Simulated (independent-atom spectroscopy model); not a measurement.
## Data sheet for Au from an independent-atom model

Density 19.32 g/cm³ (nominal value); formula mass 197 g/mol; mass fractions Au 100.0 %.

**Photon attenuation.** Calculated by the mixture rule from the Elam, Ravel and Sieber tables (narrow beam).

```csv
hν (keV),μ/ρ (cm²/g),half-value layer (mm),photo (%),coherent (%),incoherent (%)
18.2,100.1,0.00358,97.4,2.5,0.1
30,27.52,0.0130,94.9,4.8,0.3
59.54,4.619,0.0777,87.6,10.2,2.1
80,2.185,0.164,81.9,13.4,4.6
100,5.158,0.0696,94.1,3.9,2.0
126,2.876,0.125,91.9,4.7,3.4
140.5,2.189,0.164,90.4,5.1,4.5
150,1.860,0.193,89.5,5.3,5.2
200,0.9216,0.389,83.7,6.4,9.9
353,0.2726,1.32,63.9,7.7,28.4
```

**Photoelectron survey.** Simulated without chemical shifts from Dirac-Slater cross sections, dipole angular factors and TPP-2M paths; analyser transmission is flat. The TPP-2M gap parameter is set to 0, which shortens the paths if the solid is an insulator. At this photon energy non-dipole terms are ignored and TPP-2M is extrapolated. Listed are full shells bound by more than 14 eV, with kinetic energy above 150 eV and area above 1 % of the strongest (a doublet is listed only if both partners pass the cuts on binding and kinetic energy, and then whole if its stronger partner passes 1 %); Auger lines and the 2s levels of N, O and F are left out, and shallow levels are bands in real solids.

Conditions: photon energy 2984.3 eV, 54.7° between source and analyser.

```tsv
binding energy (eV)	assignment	relative intensity
57.2	Au 5p3/2	4.9
74.2	Au 5p1/2	2.4
83.9	Au 4f7/2	13.7
87.6	Au 4f5/2	10.9
107.2	Au 5s	2.3
335.1	Au 4d5/2	38.0
353.2	Au 4d3/2	27.2
546.3	Au 4p3/2	24.9
642.7	Au 4p1/2	11.1
762.1	Au 4s	8.5
2206.0	Au 3d5/2	100.0
2291.0	Au 3d3/2	65.7
```
